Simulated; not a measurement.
**Which starts lead to the lowest Cd3Te5 cell?**

Level of theory: DFT PBE, scalar-relativistic, plane waves, PAW. The screen uses 420 eV, coarse Γ-centred meshes (up to 0.6 Å⁻¹ on the start cell), Gaussian smearing of 0.2 eV, tolerances of 0.08 eV/Å and 0.8 GPa and 16 steps at most, with the symmetry of each start kept. No spin polarisation. Energies are free energies per atom, good to about 0.1 eV/atom between metallic cells, end volumes are rough, and groups of ends are read at 0.1 Å.

The candidates are structure types from databases with the species swapped, cells proposed by chemical analogy and random cells on Wyckoff sites, with guessed sizes.

```tsv
#	made from	sites	V start (Å³/atom)
1	proposed by analogy (P6_3/mcm)	Cd 6g; Te 6g, 4d	29.1
2	Ti3Pd5 cell (P4/mmm)	Cd 2h, 1b; Te 2g, 1a, 2h	31.8
3	Ga3Pt5 cell (Cmmm)	Cd 4j, 2a; Te 4e, 2b, 4h	26.5
4	proposed by analogy (P-62m)	Cd 3g; Te 2c, 3f	29.1
5	proposed by analogy (R-3m)	Cd 3a, 6c; Te 6c, 6c, 3b	29.1
6	random sites (Pm-3m)	Cd 3c; Te 3d, 1b, 1a	29.9
7	random sites (P6/mmm)	Cd 2d, 1a; Te 4h, 1b	36.7
8	Yb3Ge5 cell (P-62m)	Cd 3g; Te 2c, 3f	33.0
9	random sites (Im-3m)	Cd 6b; Te 8c, 2a	36.0
10	proposed by analogy (Cmcm)	Cd 4c, 8e; Te 4c, 8g, 8f	29.1
11	random sites (P6/mmm)	Cd 2d, 1b; Te 3g, 2c	32.7
12	random sites (P6mm)	Cd 2b, 1a; Te 3c, 2b	37.6
13	proposed by analogy (P-4m2)	Cd 2f, 1a; Te 2g, 2g, 1d	30.7
14	random sites (Pm-3m)	Cd 3d; Te 3c, 1a, 1b	34.0
15	proposed by analogy (P-43m)	Cd 3c; Te 1a, 4e	29.8
16	Zn5Pd3 cell (P4/mmm)	Cd 2h, 1d; Te 2g, 2g, 1c	29.1
17	Yb3Si5 cell (P-62m)	Cd 3f; Te 2d, 3g	36.6
18	Ti3Al5 cell (P4/mmm)	Cd 1b, 1c, 1d; Te 4i, 1a	32.0
19	Ti3Al5 cell (Pmmm)	Cd 2r, 1h; Te 1c, 1a, 1f, 2s	32.0
```

Task: What does the screen give?

Result: The lowest end has space group R-3m (No. 166) and 29.9 Å³/atom; only candidate 5 reaches it. The lowest start before relaxing, candidate 5, is that one. 3 other ends lie within 0.1 eV/atom of it, so the top isn't resolved yet.

| # | E start (eV/atom) | E end (eV/atom) | end group | V end (Å³/atom) | finished | same end as |
| --- | --- | --- | --- | --- | --- | --- |
| 5 | 0.03 | 0.00 | R-3m | 29.9 | yes | - |
| 13 | 0.37 | 0.03 | P-4m2 | 39.0 | yes | - |
| 15 | 0.50 | 0.04 | P-43m | 38.8 | yes | - |
| 14 | 0.12 | 0.07 | Pm-3m | 30.4 | yes | - |
| 6 | 0.07 | 0.07 | Pm-3m | 29.9 | yes | 14 |
| 10 | 0.39 | 0.11 | Cmcm | 32.9 | stopped early | - |
| 16 | 0.34 | 0.20 | P4/mmm | 27.6 | yes | - |
| 2 | 0.40 | 0.21 | P4/mmm | 27.2 | yes | - |
| 7 | 1.54 | 0.23 | P6/mmm | 31.5 | yes | - |
| 1 | 0.37 | 0.24 | P6_3/mcm | 30.4 | yes | - |
| 19 | 0.43 | 0.25 | Pmmm | 29.4 | yes | - |
| 4 | 0.40 | 0.25 | P-62m | 29.3 | yes | - |
| 3 | 0.38 | 0.26 | Cmmm | 29.7 | stopped early | - |
| 8 | 0.44 | 0.27 | P-62m | 33.4 | yes | - |
| 17 | 0.56 | 0.27 | P-62m | 32.5 | yes | 8 |
| 18 | 0.47 | 0.34 | P4/mmm | 29.1 | yes | - |
| 9 | 0.54 | 0.34 | Im-3m | 28.1 | yes | - |
| 12 | 3.40 | 0.50 | P6mm | 36.2 | stopped early | - |
| 11 | 2.64 | 0.72 | P6/mmm | 56.2 | yes | - |

Energies count from the lowest end; groups are read at 0.1 Å. Cells stopped early, at the step cap or the time limit, are upper bounds. Ends are matched loosely, so a merged end can be a slightly distorted copy, and ends listed apart can be strained forms of one structure.

Spin–orbit coupling, which can matter for Te, is left out. The runs shown took about 57 CPU minutes on Arm Neoverse V2, a shared host. Some candidate types were left out of the draw beforehand, so a known form may be missing.
